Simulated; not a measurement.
Level of theory: DFT, PBEsol, scalar-relativistic, no spin polarisation; plane waves to 600 eV with PAW datasets, Γ-centred 8×8×4 mesh, 0.05 eV Gaussian smearing; PAW files: the program's generated set soft_2.

The calculation on XSb, where X is one element, gave:

```json
{
  "Space group": "P6_3/mmc (No. 194)",
  "Conventional cell": "a = 4.666 Å, b = 4.666 Å, c = 8.203 Å, α = 90.00°, β = 90.00°, γ = 120.00°",
  "Volume": "38.67 Å³/atom",
  "Band gap": "zero (semimetal)",
  "Density of states at the Fermi level": "about 0.04 states/(eV·atom) (so small a value isn't resolved on this mesh)",
  "f electrons (orthogonalised atomic orbitals)": "X 0.40",
  "Formation energy from the elements (0 K, uncorrected)": "-1.05 eV/atom",
  "Bulk modulus (Birch–Murnaghan)": "50 GPa",
  "Pressure derivative B0′": "4.2"
}
```

Sites: X on 2a, Sb on 2c.

Problem. Which element is X?
A. Ac
B. Pa
C. Fr
D. Ra

Solution. A. X is Ac, so the compound is AcSb.

This is a trial structure made by placing the elements on a prototype's sites, so it needn't be the stable form.

For elements this heavy, spin–orbit coupling would shift levels and gaps; it isn't included here.

Wall times with 4 atoms in the input, where recorded: PBEsol fixed-volume relaxation (4 runs), 12 to 21 s each; PBEsol single point, 35 s. They ran on 4 threads of Arm Neoverse V1. This isn't a like-for-like benchmark. The hosts were shared, and the program was a development build.
